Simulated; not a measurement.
A distorted cell of seifertite, SiO₂ (space group Pbcn):

```
SiO2
1.0
    4.08149     0.00000     0.00000
    0.00000     5.04073     0.00000
    0.00000     0.00000     4.49591
Si O
4 8
Direct
  0.00150   0.65209   0.24881
  0.49850   0.84791   0.74881
  0.49850   0.15209   0.24881
  0.00150   0.34791   0.74881
  0.77327   0.37761   0.08120
  0.72673   0.12239   0.58120
  0.72673   0.87761   0.08120
  0.77327   0.62239   0.58120
  0.23643   0.61192   0.92088
  0.26357   0.88808   0.42088
  0.26357   0.11192   0.92088
  0.23643   0.38808   0.42088
```

Calculation: PBEsol (plane waves to 420 eV, PAW, scalar-relativistic). k mesh 7×5×6 (Γ-centred), Fermi-Dirac smearing 0.05 eV. Compression counts positive. Seifertite is a high-pressure phase of silica (α-PbO₂ type), relaxed here to near zero pressure. SiO2 was relaxed with its symmetry unable to fall. The relaxation of SiO2 began in Pca2_1 and ended in this group.

Predict the force on every atom, in eV/Å.


```tsv
atom	Fx	Fy	Fz
Si1	-0.083	0.004	0.073
Si2	0.083	-0.004	0.073
Si3	0.083	0.004	0.073
Si4	-0.083	-0.004	0.073
O5	-0.152	0.206	-0.031
O6	0.152	-0.206	-0.031
O7	0.152	0.206	-0.031
O8	-0.152	-0.206	-0.031
O9	-0.156	0.204	-0.042
O10	0.156	-0.204	-0.042
O11	0.156	0.204	-0.042
O12	-0.156	-0.204	-0.042
```

(A displaced cell: forces are minus the slopes of the energy, force constants its curvatures, and phonons follow from these.)
